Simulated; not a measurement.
**How far is this Cs2Rb3 from the hull?**

All numbers below come from DFT PBE, scalar-relativistic, plane waves, PAW. All cells share a 420 eV cutoff and Γ-centred k meshes spaced at most about 0.3 Å⁻¹ (about 0.25 or finer for metals, 2π included). No spin polarisation.

Formation energies are uncorrected and refer to the elements' standard structures at the same level.

All energies are static (0 K, no zero-point motion).

The competitors are the elements and 2 reference phases of this chemical system (from databases or known types: CsRb, CsRb3), relaxed at the same level; other known phases may be missing.

The candidate was reached from: random cell.

```
Cs Rb
1.0
     8.52621    0.00000    0.00000
     0.00000    8.52621    0.00000
     0.00000    0.00000    8.52621
Cs Rb
2 3
Direct
  0.00000 0.00000 0.00000
  0.50000 0.50000 0.50000
  0.00000 0.50000 0.50000
  0.50000 0.00000 0.50000
  0.50000 0.50000 0.00000
```

Task: Where does it stand against these competitors?

Result: Not stable. Its formation energy is 0.188 eV/atom. The lowest competing mixture at this composition is this:

| phase | space group | source | share of atoms | ΔE_f (eV/atom) |
| --- | --- | --- | --- | --- |
| Cs | - | element | 0.4000 | -0.0025 |
| Rb | - | element | 0.6000 | -0.0019 |

The lowest database cells of Cs (-0.0025) and Rb (-0.0019) lie slightly below the reference, hence the non-zero entries.

The mixture lies at -0.002 eV/atom, and the candidate lies 190 meV/atom above it (191 meV/atom from unrounded values). The candidate matches no cell in the subsets of the Crystallography Open Database and the Materials Project at hand. It is metastable at best. Whether it is a true minimum wasn't tested by phonons.
